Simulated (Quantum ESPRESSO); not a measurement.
# Ti4Hf4: input and log of a self-consistent run

Computed values, not a measurement. The program is pw.x of Quantum ESPRESSO 7.5 (plane-wave density functional theory). The cell is made up: eight metal atoms on a hexagonal close-packed lattice, with elements, volume, strain and displacements drawn at random and not relaxed, so it may be unstable or far from any real phase. PseudoDojo standard norm-conserving files set the functional (PBE unless stated); there is no spin polarisation or spin-orbit coupling, the Fermi-Dirac width of 0.25 eV means electrons at about 2900 K, and the masses in the input are unused placeholders. Heavy elements are run without spin-orbit coupling, which real alloys of them have. A spin test at this wide smearing found no moment, but such smearing suppresses magnetism that the real alloy may have.

Input:

```
&control calculation='scf', pseudo_dir='./dojo.nc.sr.pbe.v0_5.standard.upf', outdir='./o', disk_io='minimal', tprnfor=.true., tstress=.true. /
&system ibrav=0, nat=8, ntyp=2, nbnd=66, ecutwfc=84.00895049, nosym=.true., tot_charge=0,
 occupations='smearing', smearing='fd', degauss=0.0183746611
/
&electrons conv_thr=1.470e-08, electron_maxstep=70, mixing_beta=0.5 /
ATOMIC_SPECIES
Hf 1.0 Hf.upf
Ti 1.0 Ti.upf
CELL_PARAMETERS angstrom
-0.0149 5.3901 0.0596
3.1938 0.0455 4.8778
3.1522 -0.0628 -4.8514
ATOMIC_POSITIONS angstrom
Ti -0.002 0.0027 -0.0279
Hf 3.2554 0.0123 0.0001
Ti 3.1025 1.8587 -2.5321
Hf 3.2895 1.6982 2.5308
Ti 1.5656 2.646 0.0028
Ti 4.6745 2.6213 0.098
Hf 1.5859 4.4852 -2.3513
Hf 1.4421 4.6141 2.3655
K_POINTS automatic
4 5 5 1 1 1
```

The log is shortened where brackets say so; the opening notice, blank lines, dates and the lines on written files are dropped, and the path of the files is cut. It prints rydbergs, bohrs and kilobars, and counts compression as positive stress. Its total energy is the free energy E - TS of the whole cell.

```
     Program PWSCF v.7.5
     Parallel version (MPI & OpenMP), running on       4 processor cores
     Number of MPI processes:                 4
     Threads/MPI process:                     1
     [start-up lines left out]
     bravais-lattice index     =            0
     lattice parameter (alat)  =      10.1865  a.u.
     unit-cell volume          =    1122.7319 (a.u.)^3
     number of atoms/cell      =            8
     number of atomic types    =            2
     number of electrons       =        96.00
     number of Kohn-Sham states=           66
     kinetic-energy cutoff     =      84.0090  Ry
     charge density cutoff     =     336.0358  Ry
     scf convergence threshold =      1.5E-08
     mixing beta               =       0.5000
     number of iterations used =            8  plain     mixing
     Exchange-correlation= PBE
                           (   1   4   3   4   0   0   0)
     [axes and pseudopotential details left out]
   Cartesian axes
     site n.     atom                  positions (alat units)
         1        Ti     tau(   1) = (  -0.0003710   0.0005009  -0.0051758  )
         2        Hf     tau(   2) = (   0.6039199   0.0022818   0.0000186  )
         3        Ti     tau(   3) = (   0.5755549   0.3448135  -0.4697381  )
         4        Hf     tau(   4) = (   0.6102459   0.3150386   0.4694970  )
         5        Ti     tau(   5) = (   0.2904396   0.4908681   0.0005194  )
         6        Ti     tau(   6) = (   0.8671818   0.4862859   0.0181803  )
         7        Hf     tau(   7) = (   0.2942055   0.8320641  -0.4361973  )
         8        Hf     tau(   8) = (   0.2675287   0.8559768   0.4388316  )
     number of k points=    50  Fermi-Dirac smearing, width (Ry)=  0.0184
                       cart. coord. in units 2pi/alat
        k(    1) = (   0.1702359   0.1255022  -0.0021249), wk =   0.0400000
        k(    2) = (   0.3405896   0.1272066  -0.1136820), wk =   0.0400000
     [further k points left out]
     Dense  grid:   116675 G-vectors     FFT dimensions: (  60,  72,  64)
     Estimated max dynamical RAM per process >     388.32 MB
     Estimated total dynamical RAM >       1.43 GB
     Initial potential from superposition of free atoms
     starting charge      95.9862, renormalised to      96.0000
     Starting wfcs are   80 randomized atomic wfcs
     total cpu time spent up to now is        4.7 secs
     per-process dynamical memory:   312.4 Mb
     Self-consistent Calculation
     iteration #  1     ecut=    84.01 Ry     beta= 0.50
     Davidson diagonalization with overlap
     ethr =  1.00E-02,  avg # of iterations =  2.7
     Threshold (ethr) on eigenvalues was too large:
     Diagonalizing with lowered threshold
     Davidson diagonalization with overlap
     ethr =  2.19E-04,  avg # of iterations =  5.8
     total cpu time spent up to now is       25.1 secs
     total energy              =    -926.09533394 Ry
     estimated scf accuracy    <       0.28639951 Ry
     iteration #  2     ecut=    84.01 Ry     beta= 0.50
     Davidson diagonalization with overlap
     ethr =  2.98E-04,  avg # of iterations =  5.7
     total cpu time spent up to now is       35.6 secs
     total energy              =    -925.97604284 Ry
     estimated scf accuracy    <       1.39577989 Ry
     iteration #  3     ecut=    84.01 Ry     beta= 0.50
     Davidson diagonalization with overlap
     ethr =  2.98E-04,  avg # of iterations =  6.4
     total cpu time spent up to now is       46.6 secs
     total energy              =    -926.09849325 Ry
     estimated scf accuracy    <       0.84678039 Ry
     iteration #  4     ecut=    84.01 Ry     beta= 0.50
     Davidson diagonalization with overlap
     ethr =  2.98E-04,  avg # of iterations =  2.5
     total cpu time spent up to now is       54.7 secs
     total energy              =    -926.14758897 Ry
     estimated scf accuracy    <       0.15141545 Ry
     iteration #  5     ecut=    84.01 Ry     beta= 0.50
     Davidson diagonalization with overlap
     ethr =  1.58E-04,  avg # of iterations =  2.1
     total cpu time spent up to now is       62.4 secs
     total energy              =    -926.16025506 Ry
     estimated scf accuracy    <       0.08628642 Ry
     [iterations 6 to 14 left out]
     iteration # 15     ecut=    84.01 Ry     beta= 0.50
     Davidson diagonalization with overlap
     ethr =  5.34E-10,  avg # of iterations =  5.9
     total cpu time spent up to now is      155.6 secs
     total energy              =    -926.16919559 Ry
     estimated scf accuracy    <       0.00000108 Ry
     iteration # 16     ecut=    84.01 Ry     beta= 0.50
     Davidson diagonalization with overlap
     ethr =  5.34E-10,  avg # of iterations =  2.9
     total cpu time spent up to now is      163.9 secs
     total energy              =    -926.16919563 Ry
     estimated scf accuracy    <       0.00000077 Ry
     iteration # 17     ecut=    84.01 Ry     beta= 0.50
     Davidson diagonalization with overlap
     ethr =  5.34E-10,  avg # of iterations =  2.0
     total cpu time spent up to now is      171.7 secs
     total energy              =    -926.16919565 Ry
     estimated scf accuracy    <       0.00000063 Ry
     iteration # 18     ecut=    84.01 Ry     beta= 0.50
     Davidson diagonalization with overlap
     ethr =  5.34E-10,  avg # of iterations =  1.0
     total cpu time spent up to now is      178.7 secs
     total energy              =    -926.16919569 Ry
     estimated scf accuracy    <       0.00000003 Ry
     iteration # 19     ecut=    84.01 Ry     beta= 0.50
     Davidson diagonalization with overlap
     ethr =  2.73E-11,  avg # of iterations =  5.3
     total cpu time spent up to now is      188.8 secs
     End of self-consistent calculation
     [lines on levels left out]
!    total energy              =    -926.16919569 Ry
     estimated scf accuracy    <          8.5E-09 Ry
     smearing contrib. (-TS)   =      -0.17202918 Ry
     internal energy E=F+TS    =    -925.99716652 Ry
     The total energy is F=E-TS. E is the sum of the following terms:
     one-electron contribution =    -266.97658957 Ry
     hartree contribution      =     162.70045822 Ry
     xc contribution           =    -183.64020416 Ry
     ewald contribution        =    -638.08083102 Ry
     convergence has been achieved in  19 iterations
     Forces acting on atoms (cartesian axes, Ry/au):
     atom    1 type  2   force =    -0.00989122   -0.01463613    0.00937250
     atom    2 type  1   force =    -0.01502730    0.00396133   -0.01478151
     atom    3 type  2   force =     0.00678797   -0.01190320    0.01300623
     atom    4 type  1   force =    -0.03632823    0.05007018   -0.00966808
     atom    5 type  2   force =     0.01104190   -0.00681498    0.01755938
     atom    6 type  2   force =     0.01550376    0.01781460   -0.02309123
     atom    7 type  1   force =    -0.00630974   -0.01844013   -0.00842797
     atom    8 type  1   force =     0.03422286   -0.02005166    0.01603068
     Total force =     0.094794     Total SCF correction =     0.000252
     Computing stress (Cartesian axis) and pressure
          total   stress  (Ry/bohr**3)                   (kbar)     P=      -13.86
  -0.00016014  -0.00000231  -0.00000451          -23.56       -0.34       -0.66
  -0.00000231  -0.00016171  -0.00004365           -0.34      -23.79       -6.42
  -0.00000451  -0.00004365   0.00003924           -0.66       -6.42        5.77
     init_run     :      4.48s CPU      4.63s WALL (       1 calls)
     electrons    :    183.47s CPU    184.07s WALL (       1 calls)
     forces       :      1.77s CPU      1.78s WALL (       1 calls)
     stress       :      6.09s CPU      6.21s WALL (       1 calls)
     [timing details left out]
     PWSCF        :   3m15.88s CPU   3m16.80s WALL
     JOB DONE.
```

In other units: free energy -12601.174 eV for the cell, pressure -1.39 GPa, largest force component 1.287 eV/Å in size. The run took 198 s of wall time with four MPI processes on a shared machine (AMD EPYC, Zen 5, virtual cores), so the time is rough. A rerun of this cell at a higher cutoff and on a denser mesh moved values by no more than 0.002 eV in energy, 0.02 GPa in stress and 0.003 eV/Å in force, and a second program with other atomic files agreed on that cell to 2 % rms in force and 0.5 GPa in pressure.